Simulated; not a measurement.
ZrRh:
```yaml
crystal:
  lattice:
    - [3.27944, 0.00000, 0.00000]
    - [0.00000, 3.27944, 0.00000]
    - [0.00000, 0.00000, 3.27944]
  atoms:
    - { symbol: Rh, position: [0.00000, 0.00000, 0.00000] }
    - { symbol: Zr, position: [0.50000, 0.50000, 0.50000] }
```

Relaxed with r²SCAN. Special points in fractions of this cell's reciprocal vectors: Γ (0.000, 0.000, 0.000); X (0.000, 0.500, 0.000); M (0.500, 0.500, 0.000); R (0.500, 0.500, 0.500).

Q: List the band energies nearest the Fermi level at these points for r²SCAN with spin–orbit coupling in a plane-wave PAW code.

A: In eV from the Fermi level; about four levels below and three above (degenerate sets whole), none deeper than 8.9 eV; points with the same levels are listed once.

| k | below | above |
|---|---|---|
| Γ | -2.57 -2.57 -2.57 -2.57 -2.35 -2.35 | 1.22 1.22 1.22 1.22 |
| X | -1.94 -1.94 -1.18 -1.18 | 0.21 0.21 0.84 0.84 |
| M | -1.05 -1.05 -0.24 -0.24 | 1.08 1.08 1.10 1.10 |
| R | -0.98 -0.98 -0.98 -0.98 | 5.02 5.02 5.02 5.02 |

Space group Pm-3m (CsCl type). The workflow started from an entry of the Crystallography Open Database (COD), which files this formula under 2 space groups. Its standing as an ambient phase is unchecked. Symmetry was held in the r²SCAN relaxation; of distortions, only those at the zone centre were tested. The run is not spin-polarised.

Potentials: the later of the program's two PAW sets.
